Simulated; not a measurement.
Is this Bi₄Te stable against decomposition?

These are results of an electronic-structure code, DFT PBE, scalar-relativistic, plane waves, PAW, not measurements. Settings: cutoff 420 eV, Γ-centred meshes spaced at most about 0.3 Å⁻¹, and about 0.25 Å⁻¹ or finer for metals (2π included), Gaussian smearing. No spin polarisation.

Formation energies are uncorrected and refer to the elements' standard structures at the same level.

All energies are static (0 K, no zero-point motion). Spin–orbit coupling, which can matter for Bi and Te, is left out. The reference form of Te is held partly by dispersion forces, which this level lacks.

The competitors are the elements and 6 reference phases of this chemical system (from databases or known types: Bi2Te, Bi2Te3, Bi4Te3, Bi8Te9, BiTe, BiTe3), relaxed at the same level; other known phases may be missing.

The candidate was reached from: random cell.

```xyz
5
Lattice="5.6137 0.0000 0.0000 -2.8069 4.8616 0.0000 0.0000 0.0000 6.5838" Properties=species:S:1:pos:R:3 pbc="T T T"
Bi    0.0000    3.2411    4.9447
Bi    0.0000    3.2411    1.6391
Bi    2.8069    1.6205    1.6391
Bi    2.8069    1.6205    4.9447
Te    0.0000    0.0000    0.0000
```

**Question.** Where does it stand against these competitors?

**Answer.** Not stable. Its formation energy is 0.108 eV/atom. The lowest competing mixture at this composition is this:

```json
{"phase": "Bi", "space group": "-", "source": "element", "share of atoms": "0.5333", "ΔE_f (eV/atom)": "-0.0015"}
{"phase": "Bi4Te3", "space group": "R-3m (No. 166)", "source": "COD", "share of atoms": "0.4667", "ΔE_f (eV/atom)": "-0.174"}
```

The lowest database cell of Bi (-0.0015) lies slightly below the reference, hence the non-zero entry.

The mixture lies at -0.082 eV/atom, and the candidate lies 190 meV/atom above it. The candidate matches no cell in the subsets of the Crystallography Open Database and the Materials Project at hand. It is metastable at best. Whether it is a true minimum wasn't tested by phonons.
